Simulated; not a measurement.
CrN₂:
```xyz
6
Lattice="3.8404 0.0000 0.0000 0.0000 4.7855 0.0000 0.0000 0.0000 2.8441" Properties=species:S:1:pos:R:3 pbc="T T T"
Cr     1.9202     2.3928     1.4221
Cr     0.0000     0.0000     0.0000
N      2.4303     0.4253     1.4221
N      1.4101     4.3602     1.4221
N      0.5101     1.9674     0.0000
N      3.3303     2.8181     0.0000
```
The run is spin-polarised; directions of the spins, atom by atom: ↑ ↑ ↓ ↓ ↓ ↓.

Relaxed with HSE06. Special points in fractions of this cell's reciprocal vectors: Γ (0.000, 0.000, 0.000); X (0.500, 0.000, 0.000); S (0.500, 0.500, 0.000); Y (0.000, 0.500, 0.000); Z (0.000, 0.000, 0.500); U (0.500, 0.000, 0.500); R (0.500, 0.500, 0.500); T (0.000, 0.500, 0.500).

Problem. List the band energies nearest the Fermi level at these points for HSE06 in a plane-wave PAW code.

Solution. In eV from the Fermi level; about four levels below and three above (degenerate sets whole), none deeper than 8.9 eV; points with the same levels are listed once.

| k | below | above |
|---|---|---|
| Γ ↑ | -1.96 -1.93 -1.55 -1.09 | 4.24 6.65 6.90 |
| X ↑ | -2.05 -2.05 -1.08 -1.08 | 2.81 2.81 3.45 3.45 |
| S ↑ | -2.26 -2.26 -2.20 -2.20 | 1.05 1.05 2.88 2.88 |
| Y ↑ | -2.19 -2.19 -1.80 -1.80 | 0.05 0.05 4.27 4.27 |
| Z ↑ | -2.23 -2.23 -0.43 -0.43 | 1.06 1.06 3.77 3.77 |
| U ↑ | -2.72 -2.72 -2.41 -2.41 | 1.13 1.13 4.42 4.42 |
| R ↑ | -2.82 -2.82 -0.89 -0.89 | 0.82 0.82 4.68 4.68 |
| T ↑ | -0.48 -0.48 -0.38 -0.38 | 0.43 0.43 3.43 3.43 |
| Γ ↓ | -4.21 -3.67 -1.88 -1.83 | 2.37 2.88 3.24 |
| X ↓ | -5.86 -5.86 -1.47 -1.47 | 0.78 0.78 2.41 2.41 |
| S ↓ | -6.78 -6.78 -6.14 -6.14 | 0.01 0.01 1.24 1.24 |
| Y ↓ | -2.54 -2.54 -1.65 -1.65 | 2.97 2.97 3.94 3.94 |
| Z ↓ | -2.35 -2.35 -1.68 -1.68 | 3.58 3.58 3.71 3.71 |
| U ↓ | -3.55 -3.55 -2.71 -2.71 | 2.50 2.50 4.54 4.54 |
| R ↓ | -2.82 -2.82 -1.36 -1.36 | 3.49 3.49 3.77 3.77 |
| T ↓ | -1.60 -1.60 -0.63 -0.63 | 3.11 3.11 3.66 3.66 |

Space group Pnnm. The first step of the workflow began from a Materials Project structure, measured or hypothetical; the Crystallography Open Database copy checked does not list it. Its standing as an ambient phase is unchecked. Symmetry was held in the HSE06 relaxation; its stability against distortions is not shown here. Magnetic state: ferromagnetic, chosen from 5 collinear starts compared on coarse meshes with r²SCAN (ties went to the first, and starts can fall back to one state), not a proven ground state. Other orbital occupations within this spin state were not tried. The hybrid run found no gap, on a coarse k-mesh.

Potentials: the later of the program's two PAW sets.
